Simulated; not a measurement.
Relaxed-ion elastic tensor of B (α-B12, R-3m) in GPa (Voigt order), PBEsol in a plane-wave PAW code; density 2.51 g/cm³, 7.15 Å³ per atom.

```
  471    113   46.8   25.1    0.0    0.0
  113    471   46.8  -25.1    0.0    0.0
 46.8   46.8    612    0.0    0.0    0.0
 25.1  -25.1    0.0    206    0.0    0.0
  0.0    0.0    0.0    0.0    206   25.1
  0.0    0.0    0.0    0.0   25.1    179
```

Is the crystal mechanically stable?

Yes: the smallest eigenvalue of C is 164 GPa.

Work out the Voigt, Reuss and Hill averages.

K_V = 219, K_R = 218, K_H = 218; G_V = 208, G_R = 200, G_H = 204 GPa.

Give Young's modulus, Poisson's ratio, Pugh's ratio and the universal anisotropy index.

E = 9KG/(3K + G) = 467 GPa; ν = 0.14; K/G = 1.07 (brittle by the Pugh limit of 1.75); A_U = 5G_V/G_R + K_V/K_R − 6 = 0.19.

Estimate the sound speeds and the Debye temperature.

v_l = √((K + 4G/3)/ρ) = 14000 m/s, v_t = √(G/ρ) = 9020 m/s, mean 9900 m/s; Θ = (h/k)(3n/4πV)^(1/3) v_m = 1530 K.

Solve the Christoffel equation for the three sound speeds along x, y, z.

Eigenvalues of C_ijkl n_j n_l equal ρv². In km/s, slowest first: x 8.09, 9.38, 13.70; y 8.45, 9.01, 13.73; z 9.06, 9.06, 15.61.

How much does each axis shrink under pressure?

Linear compressibilities β_i = Σ_j S_ij (j = 1 to 3): x 1.6, y 1.6, z 1.4 per TPa.

The cell was relaxed with PBEsol under the symmetry of its start.

Potentials: the earlier of the program's two PAW sets. The files were generated under PBE; for other functionals the program regenerates the frozen cores, and for LDA and PBEsol the local potential too.
